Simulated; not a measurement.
N:
```cif
data_N4
_chemical_formula_sum 'N4'
_space_group_name_H-M_alt 'P42/mnm'
_space_group_IT_number 136
_space_group_name_Hall '-P 4n 2n'
_cell_length_a 4.49163
_cell_length_b 4.49163
_cell_length_c 5.77269
_cell_angle_alpha 90.000
_cell_angle_beta 90.000
_cell_angle_gamma 90.000
loop_
_atom_site_label
_atom_site_type_symbol
_atom_site_symmetry_multiplicity
_atom_site_Wyckoff_symbol
_atom_site_fract_x
_atom_site_fract_y
_atom_site_fract_z
_atom_site_occupancy
N1 N 4 f 0.08657 0.08657 0.00000 1
```

Relaxed at zero pressure with PBEsol (plane waves, PAW).

### Question
The volume is raised by 3 % and shape and atoms relax at that volume. What pressure results, and how do the axes share the change?

### Answer
0.0 GPa; a 1.3 %, b 1.3 %, c 0.3 %; the energy is unchanged to within 1 meV/atom. The split between the axes is rough: stresses were relaxed only to within 0.05 GPa, which is more than this very soft crystal's whole response.

### Question
The gap sampled on the k-mesh is 7.43 eV before. And after?

### Answer
7.47 eV.

### Question
Give the new structure.

### Answer

Space group P4₂/mnm (No. 136); a = b = 4.551 Å, c = 5.791 Å, α = β = γ = 90.00°

```tsv
atom	site	symmetry	x	y	z
N	4f	m.2m	0.0854	0.0854	0.0000
```

The phase is kept; no other phase was compared at this pressure.

Space group P4_2/mnm. The workflow started from a Materials Project entry (that database holds measured and hypothetical structures alike); the Crystallography Open Database copy checked does not list it. It is not the usual solid phase (space group No. 205). Symmetry was held in the PBEsol relaxation; whether a distortion lowers the energy is not shown. The substance is a gas or liquid at ambient conditions. A crystal of weakly bound molecules computed without a dispersion correction: the cell and the soft elastic constants depend strongly on that.

Potentials: the later of the program's two PAW sets.
